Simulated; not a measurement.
B6P in space group R-3m (No. 166; B on 18h, B on 18h, P on 6c) at seven volumes, PBEsol in a plane-wave PAW code, shape and atoms relaxed at each. One row is withheld.

| V (Å³/atom) | P (GPa) |
|---|---|
| 7.882 | 22.83 |
| 8.142 | 14.14 |
| 8.402 | 6.58 |
| 8.662 | 0.00 |
| 8.922 | -5.73 |
| 9.182 | ? |
| 9.441 | -15.02 |

Fit the shown pressures and predict the withheld one.

Third-order Birch–Murnaghan: P = (3/2)B₀(x^(7/2) − x^(5/2))[1 + (3/4)(B′ − 4)(x − 1)] with x = (V₀/V)^(2/3). Least squares on the six rows gives V₀ = 8.662 Å³/atom, B₀ = 204.1 GPa, B′ = 3.62. At V = 9.182, x = 0.9619 and P = -10.71 GPa. The run itself gave -10.70 GPa.

The first step of the workflow began from a Materials Project structure, measured or hypothetical; the Crystallography Open Database copy checked does not list it. Its standing as an ambient phase is unchecked. The cell was relaxed with PBEsol under the symmetry of its start; its stability against distortions is not shown here.

Potentials: the earlier of the program's two PAW sets. The files were generated under PBE; for other functionals the program regenerates the frozen cores, and for LDA and PBEsol the local potential too.
